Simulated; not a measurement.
# In3W, single run

Launch command:

```bash
dft run input.yaml --threads 1 --pin off --max-ram 2560MiB --backend cpu --events-out ev --progress --plain --runs-dir out
```

input.yaml:

```yaml
crystal:
  lattice:
    - [4.61601524, 4.61601524, 0.0]
    - [0.0, 4.61601524, 4.61601524]
    - [4.61601524, 0.0, 4.61601524]
  atoms:
    - { symbol: In, position: [0.0, 0.5, 0.0] }
    - { symbol: In, position: [0.5, 0.0, 0.5] }
    - { symbol: In, position: [0.0, 0.0, 0.5] }
    - { symbol: In, position: [0.5, 0.5, 0.0] }
    - { symbol: In, position: [0.0, 0.5, 0.5] }
    - { symbol: In, position: [0.5, 0.0, 0.0] }
    - { symbol: W, position: [0.0, 0.0, 0.0], spin: 2.0 }
    - { symbol: W, position: [0.5, 0.5, 0.5], spin: 2.0 }
kpoints:
  mp_grid: { grid: [4, 4, 4], shift: [0, 0, 0] }
magnetization:
  spin_polarized: true
scf:
  occupations: { method: methfessel_paxton, width: 0.0241 }
  max_iter: 60
hamiltonian:
  pseudopotentials: { kind: paw }
  xc: pbe
basis:
  ecutwfc: "20 eV"
output:
  forces: true
  stress: true
  eigenvalues: true
```

Origin of the cell: a known structure type with other elements, at an estimated volume, so it need not be a known compound.

Output:

```
Error: inconsistent input (basis.ecutwfc, kpoints): the smallest per-k basis holds n_pw = 38 plane waves (k-point 5, counted from 0 among those solved) but the deck needs at least 55 band(s) per channel, and no run solves more bands than the smallest per-k basis has plane waves; raise basis.ecutwfc until the smallest per-k basis, which caps the automatic band count, holds at least 55 plane waves
```

Problem. What went wrong?

Solution. It holds a cutoff far too low: `basis.ecutwfc` typed as "20 eV". The program refused the input.

The run behind this (8 atoms in its input) lasted 0.05 s of wall time on one thread (processor not recorded). The program was a development build.
